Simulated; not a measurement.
SiO₂:
```xyz
6
Lattice="3.7558 0.0000 0.0000 0.0000 3.7558 0.0000 0.0000 0.0000 3.7558" Properties=species:S:1:pos:R:3 pbc="T T T"
Si     1.8779     1.8779     1.8779
Si     0.0000     0.0000     0.0000
O      0.9389     0.9389     0.9389
O      0.9389     2.8168     2.8168
O      2.8168     2.8168     0.9389
O      2.8168     0.9389     2.8168
```

x, y and z are the axes in which the lattice vectors are written.

### Question
Give the high-frequency dielectric tensor and the Born effective charge tensors of the independent atoms from DFPT, plane-wave PAW LDA.

### Answer

ε∞:
```
3.33  0.00  0.00
0.00  3.33  0.00
0.00  0.00  3.33
```
Z* of atom 1 (Si), rows: field, columns: displacement, in e:
```
3.87  0.00  0.00
0.00  3.87  0.00
0.00  0.00  3.87
```
Z* of atom 3 (O), rows: field, columns: displacement, in e:
```
-1.93  -0.63  -0.63
-0.63  -1.93  -0.63
-0.63  -0.63  -1.93
```

Space group Pn-3m. The workflow started from a Materials Project entry (that database holds measured and hypothetical structures alike); the Crystallography Open Database copy checked does not list it. It is not the phase usual at ambient conditions (space group No. 92, 152, 154). The cell was relaxed with LDA under the symmetry of its start; its stability against distortions is not shown here.

Potentials: the earlier of the program's two PAW sets. The files were generated under PBE; for other functionals the program regenerates the frozen cores, and for LDA and PBEsol the local potential too.
